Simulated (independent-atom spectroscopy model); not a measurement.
Rb₄MnAs₂S₈: electron backscattering and penetration

Material: Rb₄MnAs₂S₈, density 3.037 g/cm³ (from a DFT-relaxed cell). Monte Carlo simulation with 6000 electron tracks, free-atom Dirac elastic cross sections and the Joy-Luo stopping power; no straggling, secondaries or channelling.

Beam tilt 0° from the normal.

```tsv
beam (keV)	backscatter coefficient	mean exit energy / beam energy	depth holding 99 % of tracks (nm)	median deposition depth (nm)	radius holding 90 % of exits (nm)
2	0.29	0.69	82	25	39
3	0.28	0.68	150	46	74
7	0.29	0.69	530	170	290
```

Run: 0.40 s of CPU time on 1 thread of Intel(R) Xeon(R) Processor @ 2.60GHz (shared host), peak memory 0.87 GiB.
